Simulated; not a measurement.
Data:

SrVO₃:
```cif
data_O3SrV
_chemical_formula_sum 'Sr1 V1 O3'
_space_group_name_H-M_alt 'P 1'
_space_group_IT_number 1
_cell_length_a 3.84058
_cell_length_b 3.84058
_cell_length_c 3.84058
_cell_angle_alpha 90.000
_cell_angle_beta 90.000
_cell_angle_gamma 90.000
loop_
_space_group_symop_operation_xyz
  'x, y, z'
loop_
_atom_site_label
_atom_site_type_symbol
_atom_site_fract_x
_atom_site_fract_y
_atom_site_fract_z
_atom_site_occupancy
Sr1 Sr 0.00000 0.00000 0.00000 1
V1 V 0.50000 0.50000 0.50000 1
O1 O 0.00000 0.50000 0.50000 1
O2 O 0.50000 0.50000 0.00000 1
O3 O 0.50000 0.00000 0.50000 1
```
The run is spin-polarised.

This is the r²SCAN-relaxed structure.

Question: All from the unnamed program at the r²SCAN level (PAW), unless another level is named. Estimate the Bader charges.

Answer: Sr +1.63, V +2.18, O -1.27 e.

Space group Pm-3m (cubic perovskite). Symmetry was held in the r²SCAN relaxation. The final state is ferromagnetic, chosen from 3 collinear starts compared on coarse meshes (ties went to the first, and starts can fall back to one state), not a proven ground state. Other orbital occupations within this spin state were not tried. No Hubbard U is applied.

Potentials: the later of the program's two PAW sets.
